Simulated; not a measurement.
Here is the system:

K2Sn2O3:
```yaml
crystal:
  lattice:
    - [-4.06048, 4.06048, 4.06048]
    - [4.06048, -4.06048, 4.06048]
    - [4.06048, 4.06048, -4.06048]
  atoms:
    - { symbol: K, position: [0.02596, 0.50000, 0.00000] }
    - { symbol: K, position: [0.00000, 0.02596, 0.50000] }
    - { symbol: K, position: [0.47404, 0.47404, 0.47404] }
    - { symbol: K, position: [0.50000, 0.00000, 0.02596] }
    - { symbol: Sn, position: [0.99803, 0.99803, 0.99803] }
    - { symbol: Sn, position: [0.50000, 0.00000, 0.50197] }
    - { symbol: Sn, position: [0.50197, 0.50000, 0.00000] }
    - { symbol: Sn, position: [0.00000, 0.50197, 0.50000] }
    - { symbol: O, position: [0.97409, 0.25000, 0.22409] }
    - { symbol: O, position: [0.52591, 0.75000, 0.27591] }
    - { symbol: O, position: [0.22409, 0.97409, 0.25000] }
    - { symbol: O, position: [0.27591, 0.52591, 0.75000] }
    - { symbol: O, position: [0.25000, 0.22409, 0.97409] }
    - { symbol: O, position: [0.75000, 0.27591, 0.52591] }
```

This is the LDA-relaxed structure.

Task: All from LDA (plane waves, PAW), unless another level is named. Give the formation energy from the elements (no fitted shifts).

Result: -1545 meV/atom.

Task: What about the smallest direct gap on the standard path?

Result: 0.95 eV.

Task: Predict the electron effective mass.

Result: 0.39, 0.50, 1.7 mₑ (principal values).

Task: Next, the hole effective mass?

Result: 0.17 mₑ (isotropic).

Task: What about the valence-band maximum?

Result: at H.

Task: What about the weight of the conduction-edge state by species (Voronoi cells)?

Result: Sn 57 %, O 25 %, K 18 %.

Space group I2_13. The workflow started from a Materials Project entry (that database holds measured and hypothetical structures alike); the Crystallography Open Database copy checked does not list it. COD files the formula under space group No. 166, so this cell is another polymorph or a model. Whether it is the stable phase at ambient conditions was not checked. Symmetry was held in the LDA relaxation; its stability against distortions is not shown here. The references are the lowest solids computed at this level, not always the standard phases (solids in place of the gases). Spin–orbit coupling is left out wherever it is not named.

Potentials: the later of the program's two PAW sets.
